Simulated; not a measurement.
Data:

LiNbO$_{3}$:
```cif
data_Li2Nb2O6
_chemical_formula_sum 'Li2 Nb2 O6'
_space_group_name_H-M_alt 'P 1'
_space_group_IT_number 1
_cell_length_a 5.47983
_cell_length_b 5.47983
_cell_length_c 5.47983
_cell_angle_alpha 55.869
_cell_angle_beta 55.869
_cell_angle_gamma 55.869
loop_
_space_group_symop_operation_xyz
  'x, y, z'
loop_
_atom_site_label
_atom_site_type_symbol
_atom_site_fract_x
_atom_site_fract_y
_atom_site_fract_z
_atom_site_occupancy
Li1 Li 0.70674 0.70674 0.70674 1
Li2 Li 0.20674 0.20674 0.20674 1
Nb1 Nb 0.98909 0.98909 0.98909 1
Nb2 Nb 0.48909 0.48909 0.48909 1
O1 O 0.87834 0.26896 0.62749 1
O2 O 0.62749 0.87834 0.26896 1
O3 O 0.26896 0.62749 0.87834 1
O4 O 0.76896 0.37834 0.12749 1
O5 O 0.37834 0.12749 0.76896 1
O6 O 0.12749 0.76896 0.37834 1
```

This is the PBEsol-relaxed structure.

Task: All from PBEsol (plane waves, PAW), unless another level is named. Estimate the smallest direct gap on the standard path.

Result: 3.54 eV.

Task: And the gap with spin–orbit coupling?

Result: 3.47 eV.

Task: And the band gap?

Result: 3.51 eV (indirect).

Task: Predict the electron effective mass.

Result: 0.81, 1.8, 2.1 mₑ (principal values).

Task: What about the weight of the valence-edge state by species (Voronoi cells)?

Result: O 96 %, Nb 2 %.

Task: Give the weight of the conduction-edge state by species (Voronoi cells).

Result: Nb 68 %, O 31 %.

Space group R3c. The PBEsol relaxation kept the symmetry of its start. No spin polarisation was allowed. Scalar-relativistic: spin–orbit coupling is off unless named, which matters more the heavier the elements.

Potentials: the earlier of the program's two PAW sets. The files were generated under PBE; for other functionals the program regenerates the frozen cores, and for LDA and PBEsol the local potential too.
